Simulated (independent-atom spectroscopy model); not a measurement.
**X-ray reflectivity of LiNbO₃ / Bi₂Se₃ / Ga₂O₃ / Si**

Simulated: specular X-ray reflectivity by Parratt recursion with Névot-Croce roughness and Henke factors; no beam divergence or background; θ is the grazing angle of incidence, not 2θ. Photon energy 6930.3 eV; layers from the top.

| layer | density (g/cm³) | thickness (nm) | roughness of its top (nm) |
| --- | --- | --- | --- |
| LiNbO₃ | 4.01 | 25.3 | 0.13 |
| Bi₂Se₃ | 6.25 | 50 | 0.46 |
| Ga₂O₃ | 5.45 | 55.3 | 0.36 |
| Si | 2.33 | substrate | 0.77 |

(θ (°), log₁₀ R): (0.060, -0.01), (0.070, -0.01), (0.080, -0.01), (0.090, -0.01), (0.100, -0.01), (0.110, -0.02), (0.120, -0.02), (0.130, -0.02), (0.140, -0.02), (0.150, -0.02), (0.160, -0.02), (0.170, -0.03), (0.180, -0.03), (0.190, -0.03), (0.200, -0.03), (0.210, -0.04), (0.220, -0.04), (0.230, -0.04), (0.240, -0.05), (0.250, -0.05), (0.260, -0.06), (0.270, -0.06), (0.280, -0.07), (0.290, -0.08), (0.300, -0.10), (0.310, -0.12), (0.320, -0.16), (0.330, -0.24), (0.340, -0.44), (0.350, -1.09), (0.360, -1.41), (0.370, -0.73), (0.380, -0.61), (0.390, -0.67), (0.400, -0.79), (0.410, -0.95), (0.420, -1.21), (0.430, -1.49), (0.440, -1.81), (0.450, -1.99)

The reflectivity stays below one half from 0.34° on. Away from its ends the grid shows 1 minimum deeper than 0.02 in log₁₀ R, and log₁₀ R is -2.0 at 0.45°. Above the critical angle this step would barely resolve the fastest fringes.
